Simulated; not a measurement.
**SnPbSe2 and its competing phases**

Method: DFT PBE, scalar-relativistic, plane waves, PAW. Settings: cutoff 420 eV, Γ-centred meshes spaced at most about 0.3 Å⁻¹, and about 0.25 Å⁻¹ or finer for metals (2π included), Gaussian smearing. No spin polarisation.

Formation energies are uncorrected and refer to the elements' standard structures at the same level. The references include grey tin.

Temperature and zero-point effects are left out. No dispersion correction is applied, so the spacing and binding between layers, chains or molecules are poorly described (SnSe Pnma). Spin–orbit coupling, which can matter for Pb, is left out. The reference form of Se is held partly by dispersion forces, which this level lacks.

The competitors are the elements and 7 reference phases of this chemical system (from databases or known types: PbSe, Sn3Pb, Sn3Se, SnPb, SnPb3, SnSe, SnSe2), relaxed at the same level; other known phases may be missing.

The candidate was reached from: Sn between sheets of the MoSe2 type, stage 1.

```xyz
4
Lattice="4.1480 0.0000 0.0000 -2.0740 3.5922 0.0000 0.0000 0.0000 7.8374" Properties=species:S:1:pos:R:3 pbc="T T T"
Sn    0.0000    0.0000    3.9187
Pb    0.0000    0.0000    0.0000
Se    0.0000    2.3948    5.8282
Se    0.0000    2.3948    2.0092
```

Problem. Where does it stand against these competitors?

Solution. Not stable. Its formation energy is -0.373 eV/atom. The lowest competing mixture at this composition is this:

| phase | space group | source | share of atoms | ΔE_f (eV/atom) |
| --- | --- | --- | --- | --- |
| PbSe | Fm-3m (No. 225) | Materials Project | 0.5000 | -0.565 |
| SnSe | Pnma (No. 62) | COD | 0.5000 | -0.439 |

The mixture lies at -0.502 eV/atom, and the candidate lies 129 meV/atom above it. The candidate matches no cell in the subsets of the Crystallography Open Database and the Materials Project at hand. It is metastable at best. Whether it is a true minimum wasn't tested by phonons.
